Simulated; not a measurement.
**InAs with Be replacing In: gradients before and after relaxing the atoms**

Start: a supercell of InAs (zinc blende type, F-43m) built from a COD entry (the entry's cell lengths or inner coordinates differ somewhat from later room-temperature determinations), with all atoms left at the host's positions.

```cif
data_BeIn26As27
_symmetry_space_group_name_H-M 'F-43m'
_symmetry_Int_Tables_number 216
_cell_length_a 18.1080
_cell_length_b 18.1080
_cell_length_c 18.1080
_cell_angle_alpha 90.000
_cell_angle_beta 90.000
_cell_angle_gamma 90.000
loop_
_atom_site_label
_atom_site_type_symbol
_atom_site_symmetry_multiplicity
_atom_site_Wyckoff_symbol
_atom_site_fract_x
_atom_site_fract_y
_atom_site_fract_z
Be Be 4 a 0.0000 0.0000 0.0000
In2 In 48 h 0.1667 0.0000 0.1667
In5 In 16 e 0.3333 0.8333 0.1667
In9 In 16 e 0.6667 0.6667 0.3333
In15 In 24 f 0.5000 0.6667 0.5000
As28 As 16 e 0.0833 0.9167 0.0833
As29 As 24 g 0.2500 0.9167 0.2500
As33 As 48 h 0.5833 0.7500 0.4167
As41 As 16 e 0.4167 0.5833 0.4167
As54 As 4 c 0.7500 0.2500 0.7500
```

One atom of each set is listed; the run and its k-mesh use a cell of 54 atoms with edges of 12.80, 12.80, 12.80 Å.

Method: Kohn–Sham DFT, PBE, plane waves and PAW, scalar-relativistic, 420 eV cutoff, Γ-centred 2×2×2 k-points, Fermi–Dirac smearing 0.01 eV, cell charge -1.

The largest force at the start is 1.6 eV/Å. Relaxing the ions at fixed cell moves them by 0.315 Å at most (atom 30, As) and 0.098 Å rms.

```csv
site,moved (Å),first shell before,first shell after,V_zz before (10²¹ V/m²),η before
Be,0.000,4 As at 2.61 Å,4 As at 2.30 Å,0.00,–
In2,0.097,4 As at 2.61 Å,4 As at 2.63–2.65 Å,-1.98,0.27
In5,0.020,4 As at 2.61 Å,4 As at 2.62–2.63 Å,0.37,0.00
In9,0.004,4 As at 2.61 Å,4 As at 2.62 Å,0.39,0.00
In15,0.009,4 As at 2.61 Å,4 As at 2.62 Å,-0.26,0.77
As28,0.315,"1 Be at 2.61 Å, 3 In at 2.61 Å","1 Be at 2.30 Å, 3 In at 2.64 Å",-5.50,0.00
As29,0.026,4 In at 2.61 Å,4 In at 2.62–2.65 Å,-1.42,0.42
As33,0.012,4 In at 2.61 Å,4 In at 2.62–2.63 Å,0.76,0.16
As41,0.007,4 In at 2.61 Å,4 In at 2.62–2.63 Å,-0.025,0.00
```

Q: How do the gradients change?

A: 

| site | V_zz after | η after | change of V_zz |
| --- | --- | --- | --- |
| Be | 0.00 | – | 0.00 |
| In2 | -3.03 | 0.90 | -1.05 |
| In5 | 0.87 | 0.00 | +0.50 |
| In9 | 0.17 | 0.00 | -0.22 |
| In15 | 0.43 | 0.93 | – |
| As28 | -5.72 | 0.00 | -0.22 |
| As29 | 1.85 | 0.24 | +3.27 |
| As33 | 0.76 | 0.73 | – |
| As41 | -0.18 | 0.00 | -0.15 |

The largest change of V_zz along a kept axis is on As29, from -1.42 to 1.85. In per cent, |V_zz| changes by +4 on As (all sites that start above 2). On In2, As29 V_xx and V_yy change places (or their axes turn by over 50°), so the two values of η hide a larger change. V_zz changes sign on As29 (same axis). On As33, In15 the largest principal value lies along another axis in the second run, so the two V_zz can't be compared directly. Other sites without a gradient aren't listed.

The run isn't spin-polarised, and a state with spin may lie lower. The defect repeats with the cell of 54 atoms, so it feels its images: sites between two images don't show the values beside a lone defect, and zeros or small values of η there can come from the images' arrangement. A uniform background compensates the cell's charge. The defect cell has no gap above 0.1 eV on its mesh, so the values can hang on the smearing and the k-mesh. Without spin–orbit coupling (the program notes it for In) the gradients can shift by some per cent, and by up to a factor of two, as the program warns.
Before: The neighbours have not yet relaxed around the defect (largest force 1.6 eV/Å), so a real crystal will differ.
After: The relaxation keeps the site symmetry -43m of the start, so the impurity can't leave its site; a distortion that would localise the partly filled state isn't explored.

Cost: of two timed runs behind this (inputs of 54 atoms), the shorter needed 70 s of wall time and the longer 3.1 min, on 4 threads of Intel Xeon Platinum 8488C (Sapphire Rapids). Launch command: `dft run input.yaml --threads 4 --pin off --max-ram 8192MiB --backend cpu --events-out ev --progress --plain --runs-dir out`. The machines were shared, so the times are rough. The program was a development build.
